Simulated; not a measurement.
BeF$_{2}$:
```
CELL_PARAMETERS angstrom
      4.75437     0.00000     0.00000
     -2.37719     4.11741     0.00000
      0.00000     0.00000     5.20371
ATOMIC_POSITIONS crystal
  Be 0.46965 0.00000 0.33333
  Be 0.00000 0.46965 0.66667
  Be 0.53035 0.53035 0.00000
  F  0.41498 0.26820 0.21453
  F  0.73180 0.14678 0.54787
  F  0.85322 0.58502 0.88120
  F  0.26820 0.41498 0.78547
  F  0.14678 0.73180 0.45213
  F  0.58502 0.85322 0.11880
```

Relaxed with PBEsol.

Decompose the optical modes at the zone centre into irreducible representations, and say which are infrared and Raman allowed.

Point group 32: Γ_opt = 4A1 + 4A2 + 8E. Infrared: A2, E. Raman: A1, E.

Assign frequencies (DFPT, PBEsol in a plane-wave PAW code; without the LO–TO term).

E 87, A1 148, E 183, A2 261, E 290, A1 301, A1 351, E 368, A2 399, E 586, E 748, A2 750, A1 753, E 802, A2 809, E 861 cm⁻¹.

Space group P3_121. The first step of the workflow began from a Materials Project structure, measured or hypothetical; the Crystallography Open Database files this formula in space group No. 152, but the cells were not matched. Its standing as an ambient phase is unchecked. The cell was relaxed with PBEsol under the symmetry of its start; phonons on a q-mesh show no instability.

Potentials: the later of the program's two PAW sets.
